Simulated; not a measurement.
RbCl (rock salt, Fm-3m) at seven volumes, the unnamed program at the PBEsol level (PAW), scaled uniformly. One row is withheld.

```tsv
V (Å³/atom)	P (GPa)	gap on the k-mesh (eV)
31.861	1.99	5.19
32.911	1.20	5.09
33.961	?	?
35.012	0.00	4.90
36.062	-0.45	4.81
37.112	-0.83	4.73
38.163	-1.14	4.66
```

**Question.** Fit the shown pressures and predict the withheld one.

**Answer.** P = (3/2)B₀(x^(7/2) − x^(5/2))[1 + (3/4)(B′ − 4)(x − 1)] with x = (V₀/V)^(2/3). Least squares on the six rows gives V₀ = 35.013 Å³/atom, B₀ = 16.5 GPa, B′ = 5.16. At V = 33.961, x = 1.0205 and P = 0.54 GPa. The run itself gave 0.55 GPa.

**Question.** Do the same for the gap.

**Answer.** A parabola in y = ln(V/V₀) gives E_g = 4.90 + (-2.9)y + (2)y² eV; at y = -0.0305 that is 4.99 eV. The run gave 4.99 eV.

The PBEsol relaxation kept the symmetry of its start. Scalar-relativistic: spin–orbit coupling is off unless named, which matters more the heavier the elements.

Potentials: the later of the program's two PAW sets.
